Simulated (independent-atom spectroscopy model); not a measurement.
# Photoelectron survey of KBaPS₄

Material: KBaPS₄, density 2.765 g/cm³ (from a DFT-relaxed cell). Peak areas are calculated for a homogeneous solid (computed cross sections, dipole angular factors, TPP-2M paths, tabulated binding energies of the elements, no chemical shifts). The TPP-2M gap parameter is set to 0, which shortens the paths if the solid is an insulator. The tabulated P 2p energy lies about 5 eV above that of elemental phosphorus, near the values of phosphates. Listed are full shells bound by more than 14 eV, with kinetic energy above 150 eV and area above 1 % of the strongest (a doublet is listed only if both partners pass the cuts on binding and kinetic energy, and then whole if its stronger partner passes 1 %); Auger lines and the 2s levels of N, O and F are left out, and shallow levels are bands in real solids.

Input settings:

```yaml
task: "xps"
elements: ["K", "Ba", "P", "S"]
counts: [1, 1, 1, 4]
density: 2.765   # g/cm^3
photon_energy: 1253.6   # eV
source_analyser_angle: 54.7   # deg
valence_electrons: 32
tpp_gap_parameter: 0.0   # eV
```

Conditions: photon energy 1253.6 eV, 54.7° between source and analyser.

Peaks as binding energy (eV) (assignment, relative intensity): 14.8 (Ba 5p3/2, 2.9), 17.0 (Ba 5p1/2, 1.4), 18.3 (K 3p, 3.1), 30.3 (Ba 5s, 1.5), 34.8 (K 3s, 2.1), 89.9 (Ba 4d5/2, 25.9), 92.6 (Ba 4d3/2, 17.9), 135.3 (P 2p3/2, 6.5), 136.2 (P 2p1/2, 3.3), 162.5 (S 2p3/2, 35.3), 163.6 (S 2p1/2, 18.0), 178.6 (Ba 4p3/2, 17.2), 189.3 (P 2s, 8.0), 192.0 (Ba 4p1/2, 8.1), 230.9 (S 2s, 37.6), 253.5 (Ba 4s, 6.7), 294.6 (K 2p3/2, 18.6), 297.3 (K 2p1/2, 9.5), 378.6 (K 2s, 13.1), 780.5 (Ba 3d5/2, 100.0), 795.7 (Ba 3d3/2, 67.1).
